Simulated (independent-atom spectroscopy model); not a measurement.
Calculated for a thin film: kinematic factor at the mean atomic weight, Rutherford cross section in the laboratory frame with L'Ecuyer screening, area = atoms × cross section. Energy loss, isotope splitting and nuclear resonances are left out, resolution is ideal, and atoms about as light as the ion give no peak. Conditions: 0.3 MeV ¹H ions, scattering angle 150°.

Q: Which composition gives this spectrum?

```
energy (keV)  relative intensity
       237.1                99.4
       265.7               100.0
       275.9                97.8
```

In this model the signal per atom, relative to the largest, is 0.145 for the peak at 237.1, 0.511 for the peak at 265.7, 1.00 for the peak at 275.9.

A. ScP₂O₇
B. Sc₂P₂O₉
C. Sc₂P₂O₅
D. ScPO₄

A: A. Assignments: 237.1 O, 265.7 P, 275.9 Sc. Intensity over signal per atom gives O 99.4/0.145 ≈ 680, P 100.0/0.511 ≈ 200, Sc 97.8/1.00 ≈ 98, in the ratio 7 : 2 : 1.
